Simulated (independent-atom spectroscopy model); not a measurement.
X-ray reflectivity of CeO₂ / InP

Model calculation of the specular X-ray reflectivity by Parratt recursion with Névot-Croce roughness and Henke factors; no beam divergence or background; θ is the grazing angle of incidence, not 2θ. Photon energy 10000 eV; layers from the top.

```tsv
layer	density (g/cm³)	thickness (nm)	roughness of its top (nm)
CeO₂	6.85	35.2	0.95
InP	4.81	substrate	0.22
```

```csv
θ (°),log₁₀ R
0.07,-0.02
0.09,-0.03
0.11,-0.04
0.13,-0.05
0.15,-0.06
0.17,-0.07
0.19,-0.08
0.21,-0.10
0.23,-0.12
0.25,-0.16
0.27,-0.25
0.29,-0.51
0.31,-0.80
0.33,-1.02
0.35,-1.38
0.37,-1.36
0.39,-1.50
0.41,-1.89
0.43,-1.91
0.45,-1.84
0.47,-2.04
0.49,-2.44
0.51,-2.39
0.53,-2.26
0.55,-2.41
0.57,-2.83
0.59,-2.93
0.61,-2.68
0.63,-2.70
0.65,-3.03
0.67,-3.49
0.69,-3.20
0.71,-3.02
0.73,-3.17
0.75,-3.68
0.77,-3.93
0.79,-3.47
0.81,-3.38
0.83,-3.64
0.85,-4.39
```

The reflectivity stays below one half from 0.29° on. Away from its ends the grid shows 6 minima deeper than 0.02 in log₁₀ R, and log₁₀ R is -4.4 at 0.85°.
